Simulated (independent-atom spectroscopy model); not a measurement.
Er₂InPd₂: electron backscattering and penetration

Material: Er₂InPd₂, density 10.325 g/cm³ (from a DFT-relaxed cell). Monte Carlo simulation with 6000 electron tracks, free-atom Dirac elastic cross sections and the Joy-Luo stopping power; no straggling, secondaries or channelling.

Beam tilt 60° from the normal.

```csv
beam (keV),backscatter coefficient,mean exit energy / beam energy,depth holding 99 % of tracks (nm),median deposition depth (nm),radius holding 90 % of exits (nm)
5,0.58,0.79,100,24,60
10,0.58,0.81,290,72,160
30,0.60,0.83,1700,430,910
```

Run: 1.0 s of CPU time on 1 thread of Intel(R) Xeon(R) Processor @ 2.60GHz (shared host), peak memory 0.87 GiB.
